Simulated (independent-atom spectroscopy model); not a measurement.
Model calculation of the specular X-ray reflectivity by Parratt recursion with Névot-Croce roughness and Henke factors; no beam divergence or background; θ is the grazing angle of incidence, not 2θ. Photon energy 8047.8 eV (λ = 1.5406 Å).

Task: A film of ZnO lies on SiC (density 3.21 g/cm³, roughness 0.88 nm). What thickness, density and surface roughness give this curve?

```csv
θ (°),log₁₀ R
0.07,0.00
0.09,-0.01
0.11,-0.01
0.13,-0.01
0.15,-0.01
0.17,-0.01
0.19,-0.01
0.21,-0.02
0.23,-0.02
0.25,-0.02
0.27,-0.03
0.29,-0.04
0.31,-0.06
0.33,-0.39
0.35,-0.52
0.37,-1.29
0.39,-0.91
0.41,-1.31
0.43,-1.58
0.45,-1.30
0.47,-1.65
0.49,-2.03
0.51,-1.68
0.53,-1.78
0.55,-2.29
0.57,-2.17
0.59,-1.97
0.61,-2.20
0.63,-2.65
0.65,-2.40
0.67,-2.27
0.69,-2.51
0.71,-2.90
0.73,-2.67
0.75,-2.53
0.77,-2.74
0.79,-3.12
0.81,-2.94
0.83,-2.78
0.85,-2.94
0.87,-3.30
0.89,-3.23
0.91,-3.03
0.93,-3.11
0.95,-3.44
0.97,-3.50
0.99,-3.28
1.01,-3.29
1.03,-3.55
1.05,-3.74
1.07,-3.54
1.09,-3.47
1.11,-3.66
1.13,-3.92
1.15,-3.81
1.17,-3.68
1.19,-3.78
1.21,-4.04
1.23,-4.07
1.25,-3.91
```

Result: The curve was made with thickness 48.8 nm, density 5.52 g/cm³ and roughness 0.6 nm. In a fit the fringe spacing fixes the thickness, the fringe contrast, and the critical angle where the film's is the higher one, the density, and the decay at high angle the roughness. Three successive clear minima on this grid, from 1.05° to 1.23°, give λ/(2Δsin θ) ≈ 49 nm without a refraction correction.
